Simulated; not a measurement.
**AlB2-type RaPd2**

Level of theory: DFT, PBEsol, scalar-relativistic, no spin polarisation; plane waves to 600 eV with PAW datasets, Γ-centred 8×8×8 mesh, 0.05 eV Gaussian smearing. The datasets are the program's generated set soft_2.

```cif
data_structure
_symmetry_space_group_name_H-M 'P6/mmm'
_symmetry_Int_Tables_number 191
_cell_length_a 4.4633
_cell_length_b 4.4633
_cell_length_c 4.5143
_cell_angle_alpha 90.000
_cell_angle_beta 90.000
_cell_angle_gamma 120.000
_cell_volume 77.88
loop_
_atom_site_label
_atom_site_type_symbol
_atom_site_symmetry_multiplicity
_atom_site_Wyckoff_symbol
_atom_site_fract_x
_atom_site_fract_y
_atom_site_fract_z
_atom_site_occupancy
Ra1 Ra 1 a 0.00000 0.00000 0.00000 1
Pd1 Pd 2 d 0.33333 0.66667 0.50000 1
```

This is a trial structure made by placing the elements on a prototype's sites, so it needn't be the stable form.

The cell above was scaled in volume, and shape and atoms were relaxed at each volume within its symmetry. Energies are counted from the cell above.

The cell is relaxed to zero pressure at this level.

```json
{"V (Å³/atom)": "24.922", "ΔE (meV/atom)": "7.58", "P from the stress (GPa)": "2.44"}
{"V (Å³/atom)": "25.441", "ΔE (meV/atom)": "1.81", "P from the stress (GPa)": "1.19"}
{"V (Å³/atom)": "25.960", "ΔE (meV/atom)": "0.00", "P from the stress (GPa)": "-0.03"}
{"V (Å³/atom)": "26.479", "ΔE (meV/atom)": "1.91", "P from the stress (GPa)": "-1.15"}
{"V (Å³/atom)": "26.998", "ΔE (meV/atom)": "7.22", "P from the stress (GPa)": "-2.14"}
```

Do the energies and the pressures agree? Compare −ΔE/ΔV between neighbouring points (1 meV/Å³ = 0.1602 GPa) with the mean of their pressures.

```tsv
interval (Å³/atom)	−ΔE/ΔV (GPa)	mean P (GPa)
24.92 to 25.44	1.8	1.8
25.44 to 25.96	0.6	0.6
25.96 to 26.48	-0.6	-0.6
26.48 to 27.00	-1.6	-1.6
```
They differ by 0.03 GPa at most.

What do the two routes give for V0, B0 and B0′?

A third-order Birch–Murnaghan fit of the energies: V0 = 25.95 Å³/atom, B0 = 57 GPa, B0′ = 2.8. A polynomial of P in ln V, with B = −dP/d ln V at P = 0: V0 = 25.95 Å³/atom, B0 = 59 GPa, B0′ = 2.9.

B0·V0 = 57.0 GPa × 25.95 Å³ = 9.23 eV/atom sets the scale: near the minimum ΔE ≈ ½ B0 V0 x², with x = V/V0 − 1, and a pressure of 0.6 GPa squeezes the volume by about 1 %. At the ends of the curve: x = −3.9 % predicts 7.2 meV/atom and the run gives 7.6; x = +4.1 % predicts 7.6 meV/atom and the run gives 7.2. The lopsidedness is anharmonic: atoms resist being pushed together more than being pulled apart.

No spin–orbit coupling, a notable omission for heavy elements. The run is a metal.

Wall time of the runs with 3 atoms in the input, where recorded: PBEsol fixed-volume relaxation (4 runs), 25 to 33 s each; PBEsol single point, 33 s. They ran on 4 threads (processor not recorded). Launch command: `dft run input.yaml --threads 4 --pin off --max-ram 4096MiB --backend cpu --events-out ev --progress --plain --runs-dir out`. The times give a sense of scale, and aren't a controlled comparison. The program was a development build.
